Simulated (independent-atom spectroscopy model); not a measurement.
Model calculation of the specular X-ray reflectivity by Parratt recursion with Névot-Croce roughness and Henke factors; no beam divergence or background; θ is the grazing angle of incidence, not 2θ. Photon energy 8047.8 eV (λ = 1.5406 Å).

**Question.** A film of WSe₂ lies on InP (density 4.81 g/cm³, roughness 0.25 nm). What thickness, density and surface roughness give this curve?

(θ (°), log₁₀ R): (0.100, -0.02), (0.150, -0.02), (0.200, -0.04), (0.250, -0.05), (0.300, -0.11), (0.350, -0.31), (0.400, -0.59), (0.450, -1.00), (0.500, -1.53), (0.550, -2.14), (0.600, -2.36), (0.650, -2.23), (0.700, -2.20), (0.750, -2.29), (0.800, -2.49), (0.850, -2.80), (0.900, -3.26), (0.950, -3.78), (1.000, -3.73), (1.050, -3.47), (1.100, -3.36), (1.150, -3.38), (1.200, -3.51), (1.250, -3.76), (1.300, -4.19), (1.350, -4.99), (1.400, -5.50), (1.450, -4.66), (1.500, -4.37), (1.550, -4.29), (1.600, -4.33), (1.650, -4.49), (1.700, -4.78), (1.750, -5.25), (1.800, -5.91), (1.850, -5.68), (1.900, -5.28), (1.950, -5.11), (2.000, -5.07), (2.050, -5.13), (2.100, -5.28), (2.150, -5.50), (2.200, -5.74), (2.250, -5.87), (2.300, -5.83), (2.350, -5.74), (2.400, -5.69), (2.450, -5.70), (2.500, -5.77), (2.550, -5.87)

**Answer.** The curve was made with thickness 9.91 nm, density 7.94 g/cm³ and roughness 0.75 nm. In a fit the fringe spacing fixes the thickness, the fringe contrast, and the critical angle where the film's is the higher one, the density, and the decay at high angle the roughness. Three successive clear minima on this grid, from 1.4° to 2.25°, give λ/(2Δsin θ) ≈ 10 nm without a refraction correction.
